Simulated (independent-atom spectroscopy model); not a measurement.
X-ray reflectivity of B₄C / SiO₂

Simulated: specular X-ray reflectivity by Parratt recursion with Névot-Croce roughness and Henke factors; no beam divergence or background; θ is the grazing angle of incidence, not 2θ. Photon energy 8047.8 eV; layers from the top.

```
layer  density (g/cm³)  thickness (nm)  roughness of its top (nm)
  B₄C             2.32            3.18                       0.68
 SiO₂              2.2       substrate                       0.63
```

```
θ (°)  log₁₀ R
  0.1     0.00
 0.15    -0.01
  0.2    -0.02
 0.25    -0.96
  0.3    -1.50
 0.35    -1.88
  0.4    -2.19
 0.45    -2.45
  0.5    -2.68
 0.55    -2.88
  0.6    -3.07
 0.65    -3.25
  0.7    -3.42
 0.75    -3.58
  0.8    -3.73
 0.85    -3.87
  0.9    -4.01
 0.95    -4.14
    1    -4.27
 1.05    -4.40
  1.1    -4.52
 1.15    -4.64
  1.2    -4.76
 1.25    -4.87
  1.3    -4.99
 1.35    -5.11
  1.4    -5.22
 1.45    -5.34
  1.5    -5.46
 1.55    -5.58
  1.6    -5.70
 1.65    -5.82
  1.7    -5.94
 1.75    -6.07
  1.8    -6.19
 1.85    -6.32
  1.9    -6.45
 1.95    -6.58
    2    -6.71
 2.05    -6.84
```

The reflectivity stays below one half from 0.25° on. Away from its ends the grid shows no minima deeper than 0.02 in log₁₀ R, and log₁₀ R is -6.8 at 2.05°.
